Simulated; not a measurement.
Al4C3:
```yaml
crystal:
  lattice:
    - [1.66598, 0.96185, 8.31097]
    - [-1.66598, 0.96185, 8.31097]
    - [0.00000, -1.92370, 8.31097]
  atoms:
    - { symbol: Al, position: [0.86996, 0.86996, 0.86996] }
    - { symbol: Al, position: [0.13004, 0.13004, 0.13004] }
    - { symbol: Al, position: [0.70651, 0.70651, 0.70651] }
    - { symbol: Al, position: [0.29349, 0.29349, 0.29349] }
    - { symbol: C, position: [0.78321, 0.78321, 0.78321] }
    - { symbol: C, position: [0.21679, 0.21679, 0.21679] }
    - { symbol: C, position: [0.00000, 0.00000, 0.00000] }
```

Relaxed with HSE06. Special points in fractions of this cell's reciprocal vectors: Γ (0.000, 0.000, 0.000); T (0.500, 0.500, 0.500); H2 (0.824, 0.176, 0.500); H0 (0.500, -0.176, 0.176); L (0.500, 0.000, 0.000); S0 (0.338, -0.338, 0.000); S2 (0.662, 0.000, 0.338); F (0.500, 0.000, 0.500).

Q: List the band energies nearest the valence-band maximum at these points for HSE06 in a plane-wave PAW code.

A: In eV from the valence-band maximum; about four levels below and three above (degenerate sets whole), none deeper than 8.9 eV; points with the same levels are listed once.

| k | below | above |
|---|---|---|
| Γ | -0.88 -0.88 -0.33 0.00 0.00 | 4.16 5.21 6.74 6.74 |
| T | -0.76 -0.76 -0.07 -0.07 | 4.42 6.09 6.79 |
| H2 | -3.48 -3.35 -2.28 -1.29 | 3.17 4.53 5.63 |
| L | -2.80 -2.37 -1.99 -0.74 | 2.16 3.77 4.55 |
| S0 | -3.58 -3.12 -2.41 -1.29 | 3.17 4.52 5.52 |
| F | -2.82 -2.10 -1.42 -0.96 | 2.27 3.36 4.79 |

Space group R-3m. The workflow started from a Materials Project entry (that database holds measured and hypothetical structures alike); the Crystallography Open Database files this formula in space group No. 166, but the cells were not matched. Whether it is the stable phase at ambient conditions was not checked. The HSE06 relaxation kept the symmetry of its start; its stability against distortions is not shown here. The hybrid was solved on a coarse mesh, the path and, where they were found, the r²SCAN edge points; its band edges are the extreme levels among these.

Potentials: the later of the program's two PAW sets.
